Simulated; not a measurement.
ScRhN2 (R-3m), relaxed with PBE (plane waves, PAW): a = b = 3.279 Å, c = 17.543 Å, α = β = 90.00°, γ = 120.00°.

* **ΔH_f (eV/atom)**: -0.24

Q: The same phase is relaxed and computed with PBEsol in the same code. What are the cell and these values now?

A: a = 3.2194 Å, b = 3.2194 Å, c = 17.4646 Å, α = 90.00°, β = 90.00°, γ = 120.00°.

ΔH_f (eV/atom): -0.31

Typed or built starts, not in the databases checked: ScRhN2, R-3m (Sc on 3b, Rh on 3a, N on 6c). Began spin-polarised and lost the moments: ScRhN2, R-3m (Sc on 3b, Rh on 3a, N on 6c) with PBE; ScRhN2, R-3m (Sc on 3b, Rh on 3a, N on 6c) with PBEsol. All cells were relaxed under the symmetry of their starts (and spin orders); stability against distortions was not tested throughout. Spin–orbit coupling is left out wherever it is not named.

Potentials: the later of the program's two PAW sets.

The program is a plane-wave DFT code.

Formation energies count from the lowest solids of the elements computed at the same level, not from gases.
